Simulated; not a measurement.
One stationary structure of HfN. Space group P6₃/mmc (No. 194), NiAs type. Level of theory: r2SCAN (plane waves to 500 eV, PAW, scalar-relativistic).

```xyz
4
Lattice="3.1508 0.0000 0.0000 -1.5754 2.7286 0.0000 0.0000 0.0000 5.6084" Properties=species:S:1:pos:R:3 pbc="T T T"
Hf     0.0000     0.0000     2.8042
Hf     0.0000     0.0000     0.0000
N      0.0000     1.8191     4.2063
N      1.5754     0.9095     1.4021
```

```yaml
volume_per_atom: 12.05 Å³
band_gap: no gap (metallic)
Density of states at the Fermi level: about 0.28 states/eV/atom (0.05 eV Fermi–Dirac broadening, 17×17×9 k-mesh)
shortest_distances: Hf–N 2.30 Å; Hf–Hf 2.80 Å; N–N 3.15 Å
k-mesh: 17×17×9
```

Band energies at high-symmetry points (eV from the Fermi level; labels of this space group; no spin-orbit coupling), from −5 eV up to 4.4 eV:

| point | energies |
|---|---|
| Γ | -3.26 -3.12 -2.71 -2.71 0.80 0.80 0.82 0.82 2.24 |
| M | -4.41 -3.41 -2.89 0.26 3.64 |
| K | -3.73 0.94 1.61 1.61 2.25 2.25 |
| A | -4.51 -4.51 -4.51 -4.51 0.69 0.69 1.77 1.77 1.77 1.77 |
| L | -4.77 -4.77 -0.73 -0.73 4.26 4.26 |
| H | 0.84 0.84 2.98 2.98 3.40 3.40 |

No spin polarisation in the result.

The run could not lose the symmetry of its start; a randomly shaken copy of 8 atoms returns to this structure.

The first start was generated by placing the elements on the sites of a structure type. Materials Project lists a structure of HfN in the same space group, P6₃/mmc (No. 194); the sites were not compared with it, nor with measured phases. Known forms of HfN include space group No. 225.
